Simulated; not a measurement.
C in space group C2/m (No. 12; C on 4i, C on 4i, C on 4i, C on 4i) at seven volumes, the unnamed program at the PBEsol level (PAW), shape and atoms relaxed at each. One row is withheld.

| V (Å³/atom) | P (GPa) |
|---|---|
| 5.349 | 46.58 |
| 5.525 | 28.81 |
| 5.702 | ? |
| 5.878 | -0.01 |
| 6.054 | -11.65 |
| 6.231 | -21.75 |
| 6.407 | -30.52 |

Task: Fit the shown pressures and predict the withheld one.

Result: Third-order Birch–Murnaghan: P = (3/2)B₀(x^(7/2) − x^(5/2))[1 + (3/4)(B′ − 4)(x − 1)] with x = (V₀/V)^(2/3). Least squares on the six rows gives V₀ = 5.878 Å³/atom, B₀ = 415.3 GPa, B′ = 3.70. At V = 5.702, x = 1.0205 and P = 13.35 GPa. The run itself gave 13.39 GPa.

The start of the workflow was typed in or built on a structure type; the Crystallography Open Database copy checked does not list it. It is not the phase usual at ambient conditions (space group No. 194, 227). The cell was relaxed with PBEsol under the symmetry of its start; its stability against distortions is not shown here.

Potentials: the earlier of the program's two PAW sets. The files were generated under PBE; for other functionals the program regenerates the frozen cores, and for LDA and PBEsol the local potential too.
